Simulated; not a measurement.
This cell of TaS2 (CdI2 type) is off equilibrium:

```
CELL_PARAMETERS angstrom
      3.32937     0.00000     0.00000
     -1.66469     2.88332     0.00000
      0.00000     0.00000     5.78619
ATOMIC_POSITIONS crystal
  Ta 0.00000 0.00000 0.00000
  S  0.33333 0.66667 0.26690
  S  0.66667 0.33333 0.66535
```

The numbers are results of PBE-D3(BJ) (plane waves to 420 eV, PAW, scalar-relativistic), not measurements. k mesh 13×13×7 (Γ-centred), Fermi-Dirac smearing 0.05 eV. The energy includes the smearing's −TS. Stress and pressure are positive under compression. With partly filled bands, energies and forces of such displacements shift with the k mesh and the smearing. Spin-orbit coupling is left out, though Ta is heavy. TaS2 is run without spin polarisation. TaS2 was relaxed with its symmetry unable to fall. The PAW data are the program's earlier set.

### Question
What forces act on the atoms (eV/Å, Cartesian)?

### Answer
```
atom     Fx     Fy      Fz
----  -----  -----  ------
Ta1   0.000  0.000  -3.129
S2    0.000  0.000  -0.774
S3    0.000  0.000   3.902
```

### Question
Give the stress tensor in GPa and the pressure.

### Answer
```
   -7.0      0.0      0.0
    0.0     -7.0      0.0
    0.0      0.0    -20.2
```
The pressure, a third of the trace, is -11.4 GPa.

### Question
In it atom 3 sits (0.000, 0.000, -0.392) Å away from its relaxed site. What is its energy relative to the relaxed cell?

### Answer
884 meV/cell.

(For displaced atoms, the force is minus the slope of the energy, and its curvature is a force constant, which sets phonon frequencies.)
